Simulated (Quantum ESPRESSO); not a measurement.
## Quadrupole interaction in K(BH)₆ (changed cell)

```yaml
crystal:
  lattice:
    - [0.00000, 5.16343, 5.32150]
    - [5.32150, 0.00000, 5.32150]
    - [5.32150, 5.16343, 0.00000]
  atoms:
    - { symbol: K, position: [0.25000, 0.25000, 0.25000] }
    - { symbol: K, position: [0.75000, 0.75000, 0.75000] }
    - { symbol: B, position: [0.22265, 0.77735, 0.05642] }
    - { symbol: B, position: [0.77735, 0.22265, 0.94358] }
    - { symbol: B, position: [0.94358, 0.05642, 0.77735] }
    - { symbol: B, position: [0.05642, 0.94358, 0.22265] }
    - { symbol: B, position: [0.04956, 0.22067, 0.77933] }
    - { symbol: B, position: [0.95044, 0.77933, 0.22067] }
    - { symbol: B, position: [0.77933, 0.95044, 0.04956] }
    - { symbol: B, position: [0.22067, 0.04956, 0.95044] }
    - { symbol: B, position: [0.78180, 0.05219, 0.21820] }
    - { symbol: B, position: [0.21820, 0.94781, 0.78180] }
    - { symbol: B, position: [0.05219, 0.78180, 0.94781] }
    - { symbol: B, position: [0.94781, 0.21820, 0.05219] }
    - { symbol: H, position: [0.09878, 0.90122, 0.38035] }
    - { symbol: H, position: [0.90122, 0.09878, 0.61965] }
    - { symbol: H, position: [0.61965, 0.38035, 0.90122] }
    - { symbol: H, position: [0.38035, 0.61965, 0.09878] }
    - { symbol: H, position: [0.37673, 0.08805, 0.91195] }
    - { symbol: H, position: [0.62327, 0.91195, 0.08805] }
    - { symbol: H, position: [0.91195, 0.62327, 0.37673] }
    - { symbol: H, position: [0.08805, 0.37673, 0.62327] }
    - { symbol: H, position: [0.90840, 0.37303, 0.09160] }
    - { symbol: H, position: [0.09160, 0.62697, 0.90840] }
    - { symbol: H, position: [0.37303, 0.90840, 0.62697] }
    - { symbol: H, position: [0.62697, 0.09160, 0.37303] }
```
The cell was made here from a computed Materials Project entry: strained by -2 % along the cube axis and by +1 % across it, atoms relaxed (PBE without dispersion, pw.x of a modified build of Quantum ESPRESSO, symmetry kept). The parent is K(BH)6 in Fm-3; whether this form has been observed was not checked. Stability against distortions was not tested.

Computed: field gradients by PBE PAW (JTH datasets; density from pw.x of Quantum ESPRESSO, gradients reconstructed from it by a script), 30 Ha, k-mesh 4×4×4 through Γ.

```csv
site,site symmetry,Vzz (10²¹ V/m²),η_Q,∣C_Q∣ (MHz)
"K (atoms 1, 2)",222,under 0.2,–,under 0.27 (³⁹K)
"B1 (atoms 3, 4, 5, 6)",m,-0.96,0.06,0.94 (¹¹B)
"B2 (atoms 7, 8, 9, 10)",m,-0.96,0.08,0.94 (¹¹B)
"B3 (atoms 11, 12, 13, 14)",m,-0.90,0.08,0.89 (¹¹B)
"H1 (atoms 15, 16, 17, 18)",m,1.89,0.06,0.13 (²H)
"H2 (atoms 19, 20, 21, 22)",m,1.90,0.06,0.13 (²H)
"H3 (atoms 23, 24, 25, 26)",m,1.89,0.06,0.13 (²H)
```

Quadrupole moments taken as inputs (sizes, barn, from the tables of PySCF and pymatgen): ³⁹K 0.0585, ¹¹B 0.0406, ²H 0.00286.

Principal values are ordered |Vxx| ≤ |Vyy| ≤ |Vzz|, η = (Vxx − Vyy)/Vzz, and C_Q = eQVzz/h is given by its size. Cores are frozen. Against all-electron runs on small test molecules, this scheme's |Vzz| missed by +19 % on B, −3 to +1 % on H.
